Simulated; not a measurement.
**How the vibrations of AlN change with volume**

Level of theory: DFT LDA, scalar-relativistic, plane waves, PAW. Cutoff 420 eV, 10×10×10 k-points (Γ-centred), fixed occupations. No spin polarisation. Phonons by linear response, acoustic sum rule imposed.

Relaxed structure:
```
CELL_PARAMETERS angstrom
0.00000 2.17114 2.17114
2.17114 0.00000 2.17114
2.17114 2.17114 0.00000
ATOMIC_POSITIONS crystal
Al 0.00000 0.00000 0.00000
N 0.75000 0.75000 0.75000
```

Cells at 0.98 and 1.02 times the equilibrium volume were relaxed in shape and atoms as far as symmetry leaves them free; γ = −d ln ν / d ln V, modes matched by rank.

Task: Give the optical frequencies at Γ without the LO field (cm⁻¹) at the three volumes and the mode Grüneisen parameters.

Result:
| 0.98 V | V | 1.02 V | γ | degeneracy |
| --- | --- | --- | --- | --- |
| 684 | 664 | 645 | 1.44 | 3 |

Task: What pressures hold the two strained cells, and what bulk modulus follows?

Result: 4.42 GPa at 0.98 V and -4.00 GPa at 1.02 V, so B = −dP/d ln V ≈ 210 GPa.

Task: How does the gap respond?

Result: It is 3.26, 3.25 and 3.24 eV at 0.98, 1 and 1.02 V: dE_g/d ln V = -0.5 eV.

Task: And the dielectric constants (a third of the trace)?

Result: ε∞: 4.51, 4.54, 4.57; ε0: 8.2, 8.4, 8.6, in order of rising volume.

This zinc-blende form isn't the usual stable structure of the compound.

Wall time of the runs, where recorded: LDA single point (2 runs, 2 atoms), 0.51 to 0.65 s each; LDA cell relaxation (2 atoms), 1.1 s; LDA phonon run (3 runs), 11 s each. They ran on one thread of Intel Xeon Platinum 8559C (Emerald Rapids). This isn't a like-for-like benchmark. The hosts were shared, so the times are rough. The program was a development build.
